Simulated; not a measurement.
An input:

Input:
```yaml
crystal:
  lattice:
    - [1.430844513, 0.8260984647, 5.9507274879]
    - [-1.430844513, 0.8260984647, 5.9507274879]
    - [0.0, -1.6521969295, 5.9507274879]
  atoms:
    - { symbol: Pd, position: [0.0, 0.0, 0.0] }
    - { symbol: Co, position: [0.5, 0.5, 0.5] }
    - { symbol: O, position: [0.11282196, 0.11282196, 0.11282196] }
    - { symbol: O, position: [0.88717804, 0.88717804, 0.88717804] }
kpoints:
  mp_grid: { grid: [16, 16, 16] }
basis: { xc_grid: 2 }
hamiltonian:
  xc: pbe
  pseudopotentials: { kind: paw }
scf:
  occupations: { method: gaussian, width: 0.05 }
relax:
  f_tol: 0.01
  max_steps: 60
  cell: { stress_tol: 0.03 }
output: { eigenvalues: true }
```

**Question.** How many symmetry operations and irreducible k-points will the run report?

**Answer.** 12 operations, 417 of 4096 k-points.

**Question.** With a cutoff of 420 eV, how many plane waves at Γ?

**Answer.** 829.

It took very roughly 70 core-seconds on shared server cores.

Space group R-3m. The PBE relaxation kept the symmetry of its start. The run is not spin-polarised. No Hubbard U is applied.

Potentials: the later of the program's two PAW sets.

The program is a plane-wave DFT code.
